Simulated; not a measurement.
PdS2 in space group Pbca (No. 61; Pd on 4a, S on 8c), DFT-PBE with PAW potentials, all energies at zero smearing, with the estimated change up to a 700 eV cutoff added, with one set of potentials and settings (totals compare only within such a set). Cell of 12 atoms (4 Pd, 8 S): -35111.585 eV.

```csv
element,reference phase,E (eV/atom)
Pd,"Fm-3m, 1 atoms in the cell",-6972.9107
S,"Fddd, 32 atoms in the cell",-902.0602
```

Formation energy per atom, worked out: (-35111.585 − 4×(-6972.9107) − 8×(-902.0602))/12 = -0.288 eV/atom (-28 kJ per mol of atoms), at 0 K, without zero-point energy or fitted corrections.

The workflow started from a Materials Project entry (that database holds measured and hypothetical structures alike); the Crystallography Open Database files this formula in space group No. 61, but the cells were not matched. Its standing as an ambient phase is unchecked. Symmetry was held in the PBE relaxation; its stability against distortions is not shown here. The run is not spin-polarised. The volume lies over 15 % above that of the usual cell of this phase: another minimum, or an error of the functional. A crystal of weakly bound layers computed without a dispersion correction: the cell and the soft elastic constants depend strongly on that. The references are the lowest solids computed at this level, not always the standard phases.

Potentials: the earlier of the program's two PAW sets.
